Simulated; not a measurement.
Ca₄Sb₂O in space group I4/mmm (No. 139; Ca on 4e, Ca on 4c, Sb on 4e, O on 2b), PBEsol in a plane-wave PAW code. The conduction-band minimum lies at M, with 1 equivalent valley. Second derivatives d²E/dk² of the lowest band at one valley (eV·Å²), along Cartesian directions:

```
direction  d²E/dk²
---------  -------
[100]        52.44
[010]        52.44
[001]        7.252
[110]        52.84
[101]        29.99
[011]        29.99
```

Find the principal effective masses, the density-of-states mass and the conductivity mass.

Off-diagonal terms follow from H_xy = H[110] − (H_xx + H_yy)/2, and m*/mₑ = 7.620 eV·Å² over each eigenvalue: 0.14, 0.15, 1.1. One valley's DOS mass (m₁m₂m₃)^(1/3) = 0.28, conductivity mass 3/(Σ 1/mᵢ) = 0.20 mₑ.

What effective density of states Nc follows at 300 K for parabolic valleys?

Nc = 2.509e19 × 1 × (0.28)^(3/2) ≈ 3.7e18 cm⁻³.

The first step of the workflow began from a Materials Project structure, measured or hypothetical; the Crystallography Open Database files this formula in space group No. 139, but the cells were not matched. Whether it is the stable phase at ambient conditions was not checked. The PBEsol relaxation kept the symmetry of its start; its stability against distortions is not shown here. Scalar-relativistic: spin–orbit coupling is off unless named, which matters more the heavier the elements.

Potentials: the later of the program's two PAW sets.

Edges and masses are those of Kohn–Sham bands, whose gap is no quasiparticle gap.
